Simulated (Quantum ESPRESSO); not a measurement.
K₂NaGaF₆ (changed cell): field gradients at the nuclei

```xyz
10
Lattice="0.0000 4.2443 4.1182 4.2443 0.0000 4.1182 4.2443 4.2443 0.0000" Properties=species:S:1:pos:R:3 pbc="T T T"
K      6.3665     6.3665     6.1774
K      2.1222     2.1222     2.0591
Na     4.2443     4.2443     4.1182
Ga     0.0000     0.0000     0.0000
F      1.9348     4.2443     4.1182
F      6.5539     4.2443     4.1182
F      4.2443     1.9348     4.1182
F      4.2443     6.5539     4.1182
F      4.2443     4.2443     1.9077
F      4.2443     4.2443     6.3287
```
The cell was made here from a computed Materials Project entry: strained by -2 % along the cube axis and by +1 % across it, atoms relaxed (PBE without dispersion, pw.x of a modified build of Quantum ESPRESSO, symmetry kept). The parent is K2NaGaF6 in Fm-3m; whether this form has been observed was not checked. Stability against distortions was not tested.

Computed: field gradients by a PBE PAW density (pw.x of Quantum ESPRESSO, JTH datasets) with the all-electron reconstruction of Petrilli and co-workers, 30 Ha, k-mesh 5×5×5 through Γ.

```csv
site,site symmetry,Vzz (10²¹ V/m²),η_Q,∣C_Q∣ (MHz)
"K (atoms 1, 2)",-4m2,under 0.2,–,under 0.27 (³⁹K)
Na (atom 3),4/mmm,-0.61,0.00,1.53 (²³Na)
Ga (atom 4),4/mmm,-1.22,0.00,5.06 (⁶⁹Ga)
"F1 (atoms 5, 6, 7, 8)",m2m,8.83,0.04,–
"F2 (atoms 9, 10)",4mm,9.03,0.00,–
```

Quadrupole moments taken as inputs (sizes, barn, from the tables of PySCF and pymatgen): ³⁹K 0.0585, ²³Na 0.104, ⁶⁹Ga 0.171.

Principal values are ordered |Vxx| ≤ |Vyy| ≤ |Vzz|, η = (Vxx − Vyy)/Vzz, and C_Q = eQVzz/h is given by its size. Cores are frozen. Against all-electron runs on small test molecules, this scheme's |Vzz| missed by −8 % on Ga, −6 to +4 % (−29 % in KF) on F. Na had no test against all-electron runs.
